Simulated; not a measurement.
Yb (fcc (Cu type), Fm-3m) at seven volumes, LDA in a plane-wave PAW code, scaled uniformly. One row is withheld.

```tsv
V (Å³/atom)	P (GPa)
27.012	2.68
27.903	?
28.793	0.78
29.684	0.00
30.574	-0.68
31.465	-1.28
32.356	-1.79
```

Fit the shown pressures and predict the withheld one.

P = (3/2)B₀(x^(7/2) − x^(5/2))[1 + (3/4)(B′ − 4)(x − 1)] with x = (V₀/V)^(2/3). Least squares on the six rows gives V₀ = 29.684 Å³/atom, B₀ = 24.2 GPa, B′ = 3.45. At V = 27.903, x = 1.0421 and P = 1.67 GPa. The run itself gave 1.67 GPa.

Symmetry was held in the LDA relaxation. The workflow began spin-polarised and lost its moments. The volume lies over 15 % below that of the usual cell of this phase: another minimum, or an error of the functional. The 4f shell is in the valence. No Hubbard U is applied. Scalar-relativistic: spin–orbit coupling is off unless named, which matters more the heavier the elements.

Potentials: the later of the program's two PAW sets.
